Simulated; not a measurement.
# Cd2Se and its competing phases

The calculation used DFT PBE, scalar-relativistic, plane waves, PAW. All cells share a 420 eV cutoff and Γ-centred k meshes spaced at most about 0.3 Å⁻¹ (about 0.25 or finer for metals, 2π included). No spin polarisation.

Formation energies are uncorrected and refer to the elements' standard structures at the same level.

Temperature and zero-point effects are left out. The reference form of Se is held partly by dispersion forces, which this level lacks.

The competitors are the elements and 2 reference phases of this chemical system (from databases or known types: CdSe, CdSe2), relaxed at the same level; other known phases may be missing.

The candidate was reached from: Ag2O type (Pn-3m).

```xyz
6
Lattice="6.2348 0.0000 0.0000 0.0000 6.2348 0.0000 0.0000 0.0000 6.2348" Properties=species:S:1:pos:R:3 pbc="T T T"
Cd    1.5587    1.5587    4.6761
Cd    4.6761    1.5587    1.5587
Cd    1.5587    4.6761    1.5587
Cd    4.6761    4.6761    4.6761
Se    0.0000    0.0000    0.0000
Se    3.1174    3.1174    3.1174
```

Problem. Is it stable, and against what?

Solution. Not stable. Its formation energy is 0.191 eV/atom. The lowest competing mixture at this composition is this:

```tsv
phase	space group	source	share of atoms	ΔE_f (eV/atom)
Cd	-	element	0.3333	-0.0060
CdSe	F-43m (No. 216)	Materials Project	0.6667	-0.633
```

The lowest database cell of Cd (-0.0060) lies slightly below the reference, hence the non-zero entry.

The mixture lies at -0.424 eV/atom, and the candidate lies 0.61 eV/atom above it. The candidate matches no cell in the subsets of the Crystallography Open Database and the Materials Project at hand. The margin is far too high for a likely synthesis. It has the cuprite type.
